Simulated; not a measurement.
Relaxed-ion elastic tensor of TaW (rock salt, space group No. 225) in GPa (Voigt order), plane-wave PAW PBEsol; density 16.15 g/cm³, 18.75 Å³ per atom.

|  | 1 | 2 | 3 | 4 | 5 | 6 |
|---|---|---|---|---|---|---|
| 1 | 513 | 32.4 | 32.4 | 0.0 | 0.0 | 0.0 |
| 2 | 32.4 | 513 | 32.4 | 0.0 | 0.0 | 0.0 |
| 3 | 32.4 | 32.4 | 513 | 0.0 | 0.0 | 0.0 |
| 4 | 0.0 | 0.0 | 0.0 | -91.0 | 0.0 | 0.0 |
| 5 | 0.0 | 0.0 | 0.0 | 0.0 | -91.0 | 0.0 |
| 6 | 0.0 | 0.0 | 0.0 | 0.0 | 0.0 | -91.0 |

**Question.** Is the crystal mechanically stable?

**Answer.** No: the smallest eigenvalue of C is -91.0 GPa.

Space group Fm-3m (rock salt). The start of the workflow was typed in or built on a structure type; neither database checked (COD, Materials Project) lists it. Whether it is the stable phase at ambient conditions was not checked. Symmetry was held in the PBEsol relaxation. At this level the phase is mechanically unstable. No spin polarisation was allowed. Its formation energy is positive at this level, so the cell may be metastable or incomplete. As this level gives no gap, shear constants depend on the k-mesh and smearing (Fermi–Dirac, 0.1 eV here). Spin–orbit coupling is left out wherever it is not named.

Potentials: the earlier of the program's two PAW sets. The files were generated under PBE; for other functionals the program regenerates the frozen cores, and for LDA and PBEsol the local potential too.
